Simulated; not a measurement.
Monolayer Sn (flat triangular-type, P6/mmm in the vacuum cell, 1 atoms) is relaxed with r²SCAN+D4 (plane waves, PAW). What in-plane lattice constant results?

a = 3.116 Å.

Electronic character: metallic. Work function: 4.40 eV. Gap with spin–orbit coupling: none.

The layer was typed in or built on a layer type; whether it exists free-standing was not checked. It is flat by the symmetry kept. Symmetry was held in the r²SCAN+D4 relaxation; its stability against distortions is not shown here. The pairwise dispersion correction was not fitted to metals. Spin–orbit coupling is left out wherever it is not named.

Potentials: the later of the program's two PAW sets.
